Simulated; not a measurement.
Input and command of a plane-wave DFT calculation:

```yaml
crystal:
  lattice:
    - [-2.3636242636, 2.3409519248, 5.7147589717]
    - [2.2888330326, -2.3917576889, 5.7048049931]
    - [2.3845198077, 2.412653233, -5.7358433847]
  atoms:
    - { symbol: Sn, position: [-0.0042274401, -0.0043258006, -0.0112786769] }
    - { symbol: Bi, position: [0.5105180998, 0.4981772184, 0.0058289087] }
    - { symbol: Bi, position: [0.2452962772, 0.7529631491, 0.5049518243] }
    - { symbol: Bi, position: [0.7403787373, 0.2524386433, 0.4943690474] }
basis:
  ecutwfc: 300
kpoints:
  mp_grid: { grid: [8, 8, 8] }
hamiltonian:
  xc: r2scan
scf:
  occupations: { method: gaussian, width: 0.1 }
output:
  forces: true
  stress: true
  eigenvalues: true
```

```bash
dft run input.yaml --threads 1 --pin off --max-ram 2560MiB --backend cpu --events-out ev --progress --plain --runs-dir out
```

Processor: Intel(R) Xeon(R) Processor @ 2.50GHz (Skylake/Cascade Lake), 1 thread, on a host shared with other jobs.

Problem. Estimate time, memory and problem size.

Solution. About 3.4 min on 1 thread of Intel(R) Xeon(R) Processor @ 2.50GHz (Skylake/Cascade Lake), with other jobs on the host, peak memory 0.93 GiB. It solves 36 bands at 260 k points (the mesh reduced by symmetry) with about 1501 plane waves, in 7 SCF iterations.
